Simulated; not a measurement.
Simulated powder pattern, Cu Kα, λ = 1.54184 Å (kinematic, ideal powder, no thermal factors, no anomalous dispersion; the 30 strongest lines at most, above 1 %, up to 2θ = 90°):

| 2θ (°) | d (Å) | I/Imax (%) |
|---|---|---|
| 29.02 | 3.077 | 32 |
| 30.73 | 2.909 | 31 |
| 32.93 | 2.720 | 100 |
| 42.77 | 2.114 | 18 |
| 51.43 | 1.777 | 24 |
| 56.05 | 1.641 | 27 |
| 60.14 | 1.539 | 3.7 |
| 61.12 | 1.516 | 25 |
| 62.43 | 1.488 | 16 |
| 64.01 | 1.455 | 3.1 |
| 69.05 | 1.360 | 4.3 |
| 71.78 | 1.315 | 3.3 |
| 79.52 | 1.205 | 9.4 |
| 83.03 | 1.163 | 2.9 |
| 85.05 | 1.141 | 13 |
| 86.47 | 1.125 | 8.2 |

The pattern belongs to a structure relaxed with the unnamed program at the PBEsol level (PAW).

### Question
Pick the material that matches.
(A) AlV2C, P6_3/mmc (Al on 2d, V on 4f, C on 2a)
(B) C, Fd-3m (C on 32e)
(C) SnC, wurtzite
(D) SnO, R3m (Sn on 3a, O on 3a)

### Answer
C, SnC, wurtzite

### Question
Give the lattice parameters.

### Answer
a = 3.553 Å, c = 5.818 Å.

Space group P6_3mc (wurtzite). The start of the workflow was typed in or built on a structure type; neither database checked (COD, Materials Project) lists it. Its standing as an ambient phase is unchecked. The PBEsol relaxation kept the symmetry of its start; whether a distortion lowers the energy is not shown. Its formation energy is positive at this level, so the cell may be metastable or incomplete. Spin–orbit coupling is left out wherever it is not named.

Potentials: the later of the program's two PAW sets.
